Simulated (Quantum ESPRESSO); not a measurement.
```xyz
3
Lattice="1.9910 1.1495 6.6203 -1.9910 1.1495 6.6203 0.0000 -2.2990 6.6203" Properties=species:S:1:pos:R:3 pbc="T T T"
Cd     0.0000     0.0000     0.0000
Br     0.0000     0.0000    14.8365
Br     0.0000     0.0000     5.0245
```
The cell was made here from a computed Materials Project entry: strained by +2 % along the unique axis and by -1 % across it, atoms relaxed (PBE without dispersion, pw.x of a modified build of Quantum ESPRESSO, symmetry kept). The parent is CdBr2 in R-3m; whether this form has been observed was not checked. Stability against distortions was not tested.

A lattice sum over point charges, one formal value an element (Cd +2, Br -1), with no Sternheimer factor, costs far less than a self-consistent run. Taken along the main axis of each site's self-consistent tensor, it gives:

```tsv
site	V along that axis, point charges (a.u.)
Cd (atom 1)	-0.023
Br (atoms 2, 3)	-0.001
```

Problem. How do the values of a PBE PAW density (pw.x of Quantum ESPRESSO, JTH datasets) with the all-electron reconstruction of Petrilli and co-workers compare?

Solution. 
| site | Vzz, PAW (a.u.) | PAW over point charges |
|---|---|---|
| Cd | 0.054 | -2.4 |
| Br | -0.303 | – |
Along that axis the sign differs on Cd.  Cores are frozen. Against all-electron runs on small test molecules, this scheme's |Vzz| missed by −5 % on Br. Cd had no test against all-electron runs.
